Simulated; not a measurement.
An input:

Input:
```yaml
crystal:
  lattice:
    - [4.7921669434, 0.0, 0.0]
    - [0.0, 4.7921669434, 0.0]
    - [0.0, 0.0, 4.7921669434]
  atoms:
    - { symbol: Ca, position: [0.5, 0.0, 0.5] }
    - { symbol: Ca, position: [0.0, 0.5, 0.5] }
    - { symbol: Ca, position: [0.5, 0.5, 0.0] }
    - { symbol: Ge, position: [0.0, 0.0, 0.0] }
    - { symbol: N, position: [0.5, 0.5, 0.5] }
kpoints:
  mp_grid: { grid: [9, 9, 9] }
hamiltonian:
  xc: r2scan
  pseudopotentials: { kind: paw }
scf:
  occupations: { method: gaussian, width: 0.05 }
relax:
  f_tol: 0.01
  max_steps: 60
  cell: { stress_tol: 0.008 }
output: { eigenvalues: true }
```

Question: How many symmetry operations and irreducible k-points will the run report?

Answer: 48 operations, 35 of 729 k-points.

Question: With a cutoff of 500 eV, how many plane waves at Γ?

Answer: 2801.

It took around 50 core-seconds (rough) on shared server cores.

Space group Pm-3m (anti-perovskite). The workflow started from a Materials Project entry (that database holds measured and hypothetical structures alike); the Crystallography Open Database files this formula in space group No. 221, but the cells were not matched. Its standing as an ambient phase is unchecked. The cell was relaxed with r²SCAN under the symmetry of its start; its stability against distortions is not shown here.

Potentials: the later of the program's two PAW sets.

The program is a plane-wave DFT code.
